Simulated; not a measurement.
The relaxed structure here is a generated cell of AlAu: the first start was made by a random draw of sites in a space group, and the end was not matched to a known phase here, so it may be hypothetical.

A relaxed structure of AlAu. Space group Pmmm (No. 47). Calculation: PBEsol (plane waves to 420 eV, PAW, scalar-relativistic).

Space group Pmmm (No. 47); a = 4.844 Å, b = 5.034 Å, c = 7.720 Å, α = 90.00°, β = 90.00°, γ = 90.00°

| atom | site | symmetry | x | y | z |
|---|---|---|---|---|---|
| Al | 2i | 2mm | 0.2526 | 0.0000 | 0.0000 |
| Al | 1e | mmm | 0.0000 | 0.5000 | 0.0000 |
| Al | 1c | mmm | 0.0000 | 0.0000 | 0.5000 |
| Au | 1d | mmm | 0.5000 | 0.0000 | 0.5000 |
| Au | 2t | mm2 | 0.5000 | 0.5000 | 0.1674 |
| Au | 1h | mmm | 0.5000 | 0.5000 | 0.5000 |

| Quantity | Result |
|---|---|
| Volume per atom | 23.53 Å³ |
| Density | 7.90 g/cm³ |
| Band gap | no gap (metallic) |
| Density of states at the Fermi level | about 0.39 states/eV/atom (0.05 eV Fermi–Dirac broadening, 10×9×6 k-mesh) |
| Shortest distances | Al–Al 2.40 Å; Al–Au 2.42 Å; Au–Au 2.52 Å |
| k-mesh | 10×9×6 |

Band energies at high-symmetry points (eV from the Fermi level; labels of this space group; no spin-orbit coupling), from −5 eV up to 3.6 eV:

| point | energies |
|---|---|
| Γ | -4.75 -4.75 -4.41 -4.25 -4.09 -3.96 -3.92 -3.21 -3.11 -2.90 -2.75 -2.46 -2.39 -2.28 -2.21 -1.92 -1.51 -0.95 0.48 0.67 1.33 1.43 2.52 3.15 3.27 3.52 |
| X | -4.95 -4.77 -4.72 -4.19 -4.16 -4.00 -3.99 -3.94 -3.69 -3.11 -2.99 -2.45 -2.41 -2.40 -2.22 -1.92 -1.29 -0.99 -0.64 -0.32 -0.20 2.91 3.04 3.36 |
| S | -4.89 -4.84 -4.84 -4.67 -4.56 -4.55 -4.44 -4.29 -4.12 -3.97 -3.96 -3.67 -3.62 -3.57 -3.12 -2.57 -2.56 -2.49 -2.45 -2.36 -1.15 -0.29 0.04 0.34 0.92 |
| Y | -4.89 -4.78 -4.73 -4.65 -4.53 -4.49 -4.46 -4.43 -4.43 -4.20 -3.89 -3.84 -3.67 -3.53 -3.40 -3.08 -2.54 -2.40 -1.81 -1.72 -1.71 0.02 0.66 0.67 1.44 2.29 2.73 |
| Z | -4.91 -4.83 -4.48 -4.44 -4.38 -3.89 -3.57 -3.51 -3.37 -3.15 -2.82 -2.76 -2.28 -2.21 -1.70 -1.06 -0.81 -0.77 -0.12 0.32 0.52 0.97 3.17 3.24 3.55 |
| U | -4.81 -4.79 -4.73 -4.66 -4.50 -4.32 -3.97 -3.96 -3.49 -3.44 -3.17 -2.81 -2.56 -2.21 -2.14 -0.76 -0.69 -0.64 -0.62 0.39 0.82 1.82 1.98 2.08 2.81 3.21 3.59 |
| R | -4.92 -4.92 -4.80 -4.53 -4.52 -4.46 -4.44 -4.02 -3.98 -3.97 -3.93 -3.55 -3.53 -3.33 -2.80 -2.79 -2.78 -2.67 -2.54 -0.60 0.99 1.28 2.01 2.09 2.34 3.32 |
| T | -4.92 -4.82 -4.75 -4.74 -4.57 -4.43 -4.25 -4.20 -4.12 -4.02 -3.69 -3.60 -3.50 -3.44 -3.41 -3.23 -3.04 -1.77 -0.40 0.18 0.47 0.86 0.89 1.12 1.95 2.00 2.06 3.38 |

No spin polarisation in the result.

The run could not lose the symmetry of its start: the end is stationary, and may be a saddle point rather than a minimum.
